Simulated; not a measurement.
The relaxed structure here is a generated cell of TiAl3: the first start was made by placing the elements on the sites of a structure type, and the end was not matched to a known phase here, so it may be hypothetical. Known forms of TiAl3 include space group No. 139.

The end point of a relaxation of TiAl3. Space group P6₃22 (No. 182). The numbers are results of PBE (plane waves to 420 eV, PAW, scalar-relativistic), not measurements.

Space group P6₃22 (No. 182); a = 7.538 Å, b = 7.538 Å, c = 2.892 Å, α = 90.00°, β = 90.00°, γ = 120.00°

```
atom  site  symmetry       x       y       z
----  ----  --------  ------  ------  ------
Al      6g       .2.  0.0000  0.3147  0.0000
Ti      2c       3.2  0.3333  0.6667  0.2500
```

For TiAl3, the volume per atom comes out as 17.79 Å³. The band gap comes out as no gap (metallic) and the density of states at the Fermi level is about 0.88 states/eV/atom (0.05 eV Fermi–Dirac broadening, 7×7×16 k-mesh). The shortest distances is Al–Ti 2.69 Å; Al–Al 2.78 Å; Ti–Ti 2.89 Å and the k-mesh comes out as 7×7×16.

No spin polarisation in the result. A magnetic state may lie lower.

The run could not lower the symmetry of its start; a shaken copy of this end point relaxes with PBE to P2₁/m (No. 11), 0.29 eV/atom lower.
